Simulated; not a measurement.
An input:

Input:
```yaml
crystal:
  lattice:
    - [2.63564, 0.0, 0.0]
    - [0.0, 2.63564, 0.0]
    - [0.0, 0.0, 3.65281]
  atoms:
    - { symbol: Co, position: [0.0, 0.0, 0.0], spin: 3.0 }
    - { symbol: Mo, position: [0.5, 0.5, 0.5], spin: 0.0 }
kpoints:
  mp_grid: { grid: [12, 12, 9] }
hamiltonian:
  xc: r2scan
  pseudopotentials: { paw: { folder: ./paw }, kind: paw }
magnetization: { spin_polarized: true }
scf:
  occupations: { method: gaussian, width: 0.1 }
relax:
  f_tol: 0.02
  max_steps: 150
  cell: {}
output: { eigenvalues: true, populations: true }
```

Question: How many symmetry operations and irreducible k-points will the run report?

Answer: 16 operations, 140 of 1296 k-points.

Question: With a cutoff of 500 eV, how many plane waves at Γ?

Answer: 657.

It took very roughly 110 core-seconds on shared server cores.

Space group P4/mmm (L1₀ or tetragonal B2). The start of the workflow was typed in or built on a structure type; neither database checked (COD, Materials Project) lists it. Its standing as an ambient phase is unchecked. Symmetry was held in the r²SCAN relaxation; whether a distortion lowers the energy is not shown. The workflow began spin-polarised and lost its moments. Its formation energy is positive at this level, so the cell may be metastable or incomplete.

Potentials: the earlier of the program's two PAW sets. The files were generated under PBE; for other functionals the program regenerates the frozen cores, and for LDA and PBEsol the local potential too.

The program is a plane-wave DFT code.
